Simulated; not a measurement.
A slice through AlN (rock salt). The slice is one period of a {100} plane (indices of the conventional cell) through atoms, with edges u (2.88 Å) and v (2.88 Å, at 90° to u); positions are given as fractions (u, v).

These are PBE (plane waves to 420 eV, PAW, scalar-relativistic) values and carry that method's errors. k mesh 14×14×14. These are valence fields of a PAW run, semicore shells included where kept as valence: close to a nucleus they are smooth pseudo fields. AlN was placed on a Pnma prototype and relaxed into rock salt; in this space group it isn't among the measured cells at hand, so whether it has been observed is unchecked; the measured ambient cells at hand have space group No. 186 or 216. AlN was relaxed with its symmetry unable to fall. The relaxation of AlN began in Pnma and ended in this group.

```
|      ..::::------------------::::..    |
|      ..::----==============----::..    |
|  ....::--==========++==========--::....|
|..::::--====++++++******++++++====--::::|
|::::--====++++****######****++++====--::|
|------==++++**####%%%%%%####**++++==----|
|----====++**##%%%%@@@@@@%%%%##**++====--|
|----====++**##%%@@@@@@@@@@%%##**++====--|
|----====**##%%@@@@@@@@@@@@@@%%##**====--|
|----==++**##%%@@@@@@@@@@@@@@%%##**++==--|
|----====**##%%@@@@@@@@@@@@@@%%##**====--|
|----====++**##%%@@@@@@@@@@%%##**++====--|
|----====++**##%%%%@@@@@@%%%%##**++====--|
|------==++++**####%%%%%%####**++++==----|
|::::--====++++****######****++++====--::|
|..::::--====++++++******++++++====--::::|
|  ....::--==========++==========--::....|
|      ..::----==============----::..    |
|      ..::::------------------::::..    |
|        ..::------------------::..      |
```
Scale: ten equal steps from -1.29 (start of ' ') to 0.56 (end of '@'), in the order ' .:-=+*#%@'. Values: log₁₀ of the valence density in e/Å³. The map has 20 points along u (two characters each, u = 0 at the left) and 20 along v (v = 0 in the bottom row). The scale is logarithmic, as a density can span decades between atoms and voids.

Q: Where are the atoms on this slice, and which are they?

A: Al at (0.00, 0.00); N at (0.50, 0.50).
